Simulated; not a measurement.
The relaxed structure here is a generated cell of CoAs: the first start was made by placing the elements on the sites of a structure type, and the end was not matched to a known phase here, so it may be hypothetical.

The end point of a relaxation of CoAs. Computed with PBEsol (plane waves to 420 eV, PAW, scalar-relativistic).

```
CELL_PARAMETERS angstrom
      2.91226    -3.03417     0.00000
      2.91226     3.03417     0.00000
      0.00000     0.00000     2.86240
ATOMIC_POSITIONS crystal
  As 0.24461 0.24461 0.50000
  As 0.75539 0.75539 0.50000
  Co 0.27639 0.72361 0.00000
  Co 0.72361 0.27639 0.00000
```

Q: Find the space group and the Wyckoff positions (tolerance 0.01 Å).

A: Space group Cmmm (No. 65); a = 5.825 Å, b = 6.068 Å, c = 2.862 Å, α = β = γ = 90.00°

```json
[
 {"atom": "As", "site": "4h", "symmetry": "2mm", "x": "0.2554", "y": "0.5000", "z": "0.5000"},
 {"atom": "Co", "site": "4i", "symmetry": "m2m", "x": "0.0000", "y": "0.2764", "z": "0.0000"}
]
```

Q: Give the shortest distances between elements (the closest pairs, up to four, under 3.6 Å).

A: As–Co 2.47 Å; Co–Co 2.71 Å; As–As 2.85 Å.

The volume per atom comes out as 12.65 Å³ and the band gap is zero (metallic). The density of states at the Fermi level comes out as about 1.1 states/eV/atom (0.05 eV Fermi–Dirac broadening, 11×11×16 k-mesh) and the magnetic moment is net 0.26 μB/atom, ferromagnetic.

Spin state reached: ferromagnetic (net 0.26 μB/atom), from parallel starting moments; other spin orders were not run from this start.

The run could not lower the symmetry of its start; a shaken copy of this end point relaxes with PBEsol to P-1 (No. 2), 0.15 eV/atom lower.
